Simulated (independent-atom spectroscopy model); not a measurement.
MgMn₆Ge₆: X-ray fluorescence

Material: MgMn₆Ge₆, density 7.047 g/cm³ (from a DFT-relaxed cell). Simulated primary fluorescence of a thick homogeneous sample (Sherman equation, xraylib cascade cross sections); no secondary enhancement or detector response. Only a fixed set of main lines is modelled (Kα, Kβ; from Sc Lℓ, Lη, Lα, Lβ1-4,6,15, Lγ1-3; from Gd Mα and Mβ, which are rough), and Siegbahn partners within 80 eV are merged at their weighted mean. Lines under 1 keV or 0.3 % are left out.

Input settings:

```yaml
task: "xrf"
elements: ["Mg", "Mn", "Ge"]
counts: [1, 6, 6]
density: 7.047   # g/cm^3
photon_energy: 40.0   # keV
incidence_angle: 45   # deg
take_off_angle: 45   # deg
```

Conditions: 40 keV photons, incidence 45°, take-off 45° from the surface.

```csv
energy (keV),assignment,relative intensity,depth (μm)
5.895,"Mn Kα1,2",16.2,7.9
6.490,"Mn Kβ1,3",2.8,10
9.876,"Ge Kα1,2",100.0,11
10.980,"Ge Kβ1,3",18.8,14
11.101,Ge Kβ2,0.42,15
```

The depth is the 1/e sampling depth of each line in this geometry.

**Question.** How do the shares of the listed intensity compare with the atomic fractions?

**Answer.** Ge: 86.3 % of the intensity, 46.2 % of the atoms; Mn: 13.7 % of the intensity, 46.2 % of the atoms. Excitation, fluorescence yield and absorption in the matrix differ from line to line. No peak is listed for Mg (not excited, outside the range or under the cut).
